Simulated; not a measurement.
Is this Na3Hg stable against decomposition?

Theory: DFT PBE, scalar-relativistic, plane waves, PAW. Settings: cutoff 420 eV, Γ-centred meshes spaced at most about 0.3 Å⁻¹, and about 0.25 Å⁻¹ or finer for metals (2π included), Gaussian smearing. No spin polarisation.

Energies over the elements count from the elements' standard structures at the same level, with no fitted energy shifts. The references include crystalline Hg.

All energies are static (0 K, no zero-point motion). Spin–orbit coupling, which can matter for Hg, is left out.

The competitors are the elements and 6 reference phases of this chemical system (from databases or known types: Na3Hg, Na3Hg2, Na8Hg3, NaHg, NaHg2, NaHg3), relaxed at the same level; other known phases may be missing.

The candidate was reached from: ordered superstructure of sc.

```cif
data_structure
_symmetry_space_group_name_H-M 'Im-3m'
_symmetry_Int_Tables_number 229
_cell_length_a 6.4125
_cell_length_b 6.4125
_cell_length_c 6.4125
_cell_angle_alpha 90.000
_cell_angle_beta 90.000
_cell_angle_gamma 90.000
_cell_volume 263.68
loop_
_atom_site_label
_atom_site_type_symbol
_atom_site_symmetry_multiplicity
_atom_site_Wyckoff_symbol
_atom_site_fract_x
_atom_site_fract_y
_atom_site_fract_z
_atom_site_occupancy
Na1 Na 6 b 0.00000 0.00000 0.50000 1
Hg1 Hg 2 a 0.00000 0.00000 0.00000 1
```

Q: Into what would it decompose?

A: Its formation energy is -0.020 eV/atom. The lowest competing mixture at this composition is this:

```
 phase     space group             source  share of atoms  ΔE_f (eV/atom)
    Na               -            element          0.0833         -0.0014
Na8Hg3  R-3c (No. 167)  Materials Project          0.9167          -0.179
```

The lowest database cell of Na (-0.0014) lies slightly below the reference, hence the non-zero entry.

The mixture lies at -0.164 eV/atom, and the candidate lies 144 meV/atom above it (145 meV/atom from unrounded values). The candidate matches no cell in the subsets of the Crystallography Open Database and the Materials Project at hand. It is metastable at best. Whether it is a true minimum wasn't tested by phonons.
